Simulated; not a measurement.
Task: SnO in space group Pmmn (No. 59; Sn on 2a, O on 2b) is relaxed with the unnamed program at the HSE06 level (PAW). What lattice parameters of the conventional cell result?

Result: a = 3.790 Å, b = 3.810 Å, c = 5.022 Å.

Task: Give the free coordinates with the occupied sites.

Result: In one choice of origin and axes:

| atom | site | symmetry | x | y | z |
|---|---|---|---|---|---|
| Sn | 2a | mm2 | 0.0000 | 0.0000 | 0.2718 |
| O | 2b | mm2 | 0.0000 | 0.5000 | 0.4990 |

Task: Is it a metal or does it have a gap at this level?

Result: A gap of 0.75 eV, indirect.

The cell lies within 0.08 Å of space group P4/nmm, so the lower symmetry may be a remainder of the relaxation. Symmetry was held in the HSE06 relaxation. The hybrid was solved on a coarse mesh, the path and, where they were found, the r²SCAN edge points; its band edges are the extreme levels among these. Spin–orbit coupling is left out wherever it is not named.

Potentials: the later of the program's two PAW sets.
